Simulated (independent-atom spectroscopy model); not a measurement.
**ZrAl₂: electron backscattering and penetration**

Material: ZrAl₂, density 4.578 g/cm³ (from a DFT-relaxed cell). Simulated by single-scattering Monte Carlo in a thick homogeneous target (6000 tracks per energy, so values carry statistical noise): Dirac partial-wave elastic cross sections of free atoms and continuous slowing down by the Joy-Luo formula, without straggling or secondary electrons. Tracks are followed down to 3 % of the beam energy or 100 eV, whichever is larger.

Input settings:

```yaml
task: "sem"
elements: ["Zr", "Al"]
counts: [1, 2]
density: 4.578   # g/cm^3
beam_energy: [3, 15, 25]   # keV
tilt: 30   # deg
```

Beam tilt 30° from the normal.

| beam (keV) | backscatter coefficient | mean exit energy / beam energy | depth holding 99 % of tracks (nm) | median deposition depth (nm) | radius holding 90 % of exits (nm) |
| --- | --- | --- | --- | --- | --- |
| 3 | 0.31 | 0.69 | 94 | 28 | 51 |
| 15 | 0.33 | 0.70 | 1200 | 360 | 710 |
| 25 | 0.35 | 0.71 | 2800 | 850 | 1700 |

Run: 1.8 s of CPU time on 1 thread of Intel(R) Xeon(R) Processor @ 2.60GHz (shared host), peak memory 0.87 GiB.
